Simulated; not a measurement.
YN (rock salt, space group No. 225) at seven volumes, r²SCAN in a plane-wave PAW code, scaled uniformly. One row is withheld.

```
V (Å³/atom)  P (GPa)  gap on the k-mesh (eV)
-----------  -------  ----------------------
13.349         19.44                    0.40
13.789         11.92                    0.47
14.229             ?                       ?
14.669         -0.01                    0.58
15.109         -4.72                    0.63
15.549         -8.76                    0.67
15.990        -12.21                    0.70
```

Question: Fit the shown pressures and predict the withheld one.

Answer: P = (3/2)B₀(x^(7/2) − x^(5/2))[1 + (3/4)(B′ − 4)(x − 1)] with x = (V₀/V)^(2/3). Least squares on the six rows gives V₀ = 14.668 Å³/atom, B₀ = 169 GPa, B′ = 4.17. At V = 14.229, x = 1.0205 and P = 5.47 GPa. The run itself gave 5.49 GPa.

Question: Do the same for the gap.

Answer: A parabola in y = ln(V/V₀) gives E_g = 0.58 + (1.6)y + (-3)y² eV; at y = -0.0304 that is 0.53 eV. The run gave 0.53 eV.

Space group Fm-3m (rock salt). The cell was relaxed with r²SCAN under the symmetry of its start. No spin polarisation was allowed. Scalar-relativistic: spin–orbit coupling is off unless named, which matters more the heavier the elements.

Potentials: the earlier of the program's two PAW sets. The files were generated under PBE; for other functionals the program regenerates the frozen cores, and for LDA and PBEsol the local potential too.
